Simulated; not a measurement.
# What strain does to TlYO2 (ordering on rocksalt)

It is trigonal, R-3m (No. 166); a = 3.478 Å, c = 19.330 Å in the conventional setting, 16.88 Å³ an atom. Tl has 6 O at 2.91 Å; Y has 6 O at 2.30 Å; O has 3 Y at 2.30 Å and 3 Tl at 2.91 Å.

The axes x, y and z are those of this cell:
```xyz
4
Lattice="1.7392 1.0042 6.4433 -1.7392 1.0042 6.4433 0.0000 -2.0083 6.4433" Properties=species:S:1:pos:R:3 pbc="T T T"
Tl    1.7392    1.0042    6.4433
Y     0.0000    0.0000    9.6649
O     0.0000    0.0000    4.3357
O     0.0000    0.0000   14.9941
```

Unstrained: The r2SCAN gap is indirect, 1.786 eV (T to F), below the direct gap of 1.944 eV at L. With HSE06 the valence top lies at L and the conduction bottom at F, 2.274 eV higher; the smallest vertical gap, at L, is 2.415 eV. Meshes: r2SCAN 8×8×8, HSE06 6×6×6. Strains are changes of length per length. After each strain the atoms were relaxed again with r2SCAN within the symmetry that the strain leaves, so tilts or polar shifts that break it weren't tested; points keep the names that they have in the unstrained zone. These are computed values for a spin-unpolarised cell that may be hypothetical; none is a measurement.

Changes of the least gap in eV (an overlap counts as a negative gap):
```json
{"strain": "isotropic -5.0 % on every length", "volume change (%)": "-14.3", "space group": "R-3m", "r2SCAN": "-0.012", "HSE06": "-0.175", "energy rise, r2SCAN (meV/atom)": "136.3"}
{"strain": "epitaxial +4.0 % in the xy plane, free normal strain -2.82 %", "volume change (%)": "+5.1", "space group": "R-3m", "r2SCAN": "+0.038", "HSE06": "+0.067", "energy rise, r2SCAN (meV/atom)": "34.7"}
{"strain": "uniaxial +4.0 % along z", "volume change (%)": "+4.0", "space group": "R-3m", "r2SCAN": "-0.209", "HSE06": "-0.200", "energy rise, r2SCAN (meV/atom)": "11.7"}
{"strain": "isotropic -1.0 % on every length", "volume change (%)": "-3.0", "space group": "R-3m", "r2SCAN": "+0.058", "HSE06": "-0.011", "energy rise, r2SCAN (meV/atom)": "4.7"}
```

Isotropic -5.0 % on every length. HSE06: the gap goes from 2.274 to 2.099 eV (-0.175 eV). Stress change with r2SCAN, compression positive: xx +21.78, yy +21.78, zz +19.10 GPa. For HSE06, dE_g/d ln V = 1.1 eV over this step.

Epitaxial +4.0 % in the xy plane, free normal strain -2.82 %. HSE06: the gap goes from 2.274 to 2.341 eV (+0.067 eV); the edges move from L → F to T → F. Stress change with r2SCAN, compression positive: xx -7.86, yy -7.86, zz +0.02 GPa.

Uniaxial +4.0 % along z, other directions held. HSE06: the gap goes from 2.274 to 2.074 eV (-0.200 eV); the edges move from L → F to T → F. Stress change with r2SCAN, compression positive: xx -1.56, yy -1.56, zz -5.34 GPa.

Isotropic -1.0 % on every length. HSE06: the gap goes from 2.274 to 2.263 eV (-0.011 eV). Stress change with r2SCAN, compression positive: xx +3.30, yy +3.30, zz +2.69 GPa. For HSE06, dE_g/d ln V = 0.3 eV over this step.

Spin-orbit coupling is left out; in compounds of Pb, Bi, Tl or Hg it can lower a gap by up to about 1 eV, split its edges or invert the bands.

Wall times with 4 atoms in the input: r2SCAN single point (5 runs), 3.5 to 4 s each; HSE06 single point (5 runs), 87 s to 2.1 min each. They ran on 2 threads (processor not recorded). Launch command: `dft run input.yaml --threads 2 --pin off --max-ram 2211MiB --backend cpu --events-out ev --progress --plain --runs-dir out`. This isn't a like-for-like benchmark. The program was a development build.
